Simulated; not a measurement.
Screening note. Bulk modulus and its pressure derivative give the pressure that a small compression needs; a soft, simple solid makes a sensitive pressure gauge, a stiff one a good anvil or seat.

The yardstick is fcc Au. Hydrostatic compression by 2 % of the volume (V₀/V = 1.0204), no change of phase.

Levels of theory: B₀, B₀′: r²SCAN, Birch–Murnaghan fit of energy against volume; volume per atom: r²SCAN, relaxed cell.

Started from generated or typed cells, with no claim that the phase is known: 4H-CdS. Runs started from generated or typed cells of the structure named: fcc Au. Whether these are the forms stable at ambient conditions was not checked: BaTaS3 (P6₃/mmc, hP10); NbPtSi (Pnma, oP12). Spin–orbit coupling is left out unless named.

Model: linear estimate = B₀ × compression; P = (B₀/B₀′)[(V₀/V)^B₀′ − 1]; modulus under load = B₀ + B₀′P; relative pressure = P/P_ref.

```
crystal                 B₀ (GPa)  B₀′  V (Å³/atom)  linear estimate (GPa)  Murnaghan pressure (GPa)  modulus there (GPa)  pressure (relative)
----------------------  --------  ---  -----------  ---------------------  ------------------------  -------------------  -------------------
4H-CdS                      60.4  4.5        25.39                    1.2                     1.277                 66.1                 0.39
BaTaS3 (P6₃/mmc, hP10)      52.4  5.4        23.68                    1.0                     1.118                 58.4                 0.34
NbPtSi (Pnma, oP12)          228  4.7        15.19                    4.6                     8.211                  267                  2.5
fcc Au, reference            153  5.9        17.53                    3.1                     3.281                  172                 1.00
```

Check the column «Murnaghan pressure (GPa)» against the rules: one row is wrong, and what depends on it inherits the slip. Find and correct it.

The row of NbPtSi (Pnma, oP12) shows 8.211. From its own inputs, P = (228/4.7) × (1.0204^4.7 − 1) = 4.830 GPa. Carried on: modulus there: 228 + 4.7 × 4.830 = 251 GPa; relative pressure: 4.830/3.281 = 1.47. The other rows agree with the rules.

With the correction: Ranking by relative pressure, highest first: NbPtSi (Pnma, oP12) (1.47 ± 0.074), fcc Au (1.00 ± 0.050), 4H-CdS (0.39 ± 0.020), BaTaS3 (P6₃/mmc, hP10) (0.34 ± 0.017). The ± follows from allowances picked for this note (B₀ 5 %, B₀′ 0.4), carried to first order and added in quadrature, each row's own inputs moving alone; ≈ joins neighbours closer than their two ± added in quadrature.

B₀′ is the least certain number of such a fit, often by half a unit. Where several phases of a formula are at hand, those over 0.1 eV/atom above the lowest were not drawn (by r²SCAN where it compared them, else by the largest value; a layered or molecular lowest phase counts only with a dispersion term); other phases could lie lower still. Each row is the phase named, which need not be the stable one under ambient conditions. Rows were sampled with a lean to familiar crystals, related or not, whatever their agreement with measurement; tables with many equal figures were not kept. Limits of the draw: no layered crystals, B₀′ of 2 to 8; no unfamiliar magnets, and cubic perovskites only if shown or known to be stable. As a rule kept out of such tables: 4f compounds, open-shell compounds run without a Hubbard term, cells found unstable in the tests at hand, cells close to a higher symmetry, and runs set to a pressure or over 12 % in volume from the crystal's fullest run.
